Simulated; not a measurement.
Input:

Starting cell, Ca(MgBi)$_{2}$ (space group P-3m1):

```
Ca(MgBi)2
1.0
    4.73465     0.00000     0.00000
   -2.36733     4.10033     0.00000
    0.00000     0.00000     7.59767
Ca Mg Bi
1 2 2
Direct
  0.00000   0.00000   0.00000
  0.66667   0.33333   0.37108
  0.33333   0.66667   0.62892
  0.33333   0.66667   0.23711
  0.66667   0.33333   0.76289
```

Scan: atom 1 (Ca, nearest neighbour Bi at 3.274 Å; its periodic images, 4.7 Å or more away, move with it) is displaced along Cartesian z, direction (0.000, 0.000, 1.000) in Cartesian axes, by s. The other atoms stay.

All values below come from PBEsol (plane waves to 420 eV, PAW, scalar-relativistic). k mesh 9×9×5 (Γ-centred), Fermi-Dirac smearing 0.05 eV. Energies are smeared free energies. Ca(MgBi)2 was relaxed with its symmetry unable to fall. Spin-orbit coupling is left out, though Bi is heavy. The zero of ΔE is the undisplaced structure.

The scan covers s from -0.330 to 0.330 Å in 11 points.

Problem. Is the energy the same for equal positive and negative displacements?

Solution. Even: the same for both signs. With its periodic images moving along, the atom's site symmetry in this cell is -3m..

Problem. What is the force constant k = d²E/ds² of this move at s = 0?

Solution. 3.79 eV/Å².

(For displaced atoms, the force is minus the slope of the energy, and its curvature is a force constant, which sets phonon frequencies.)
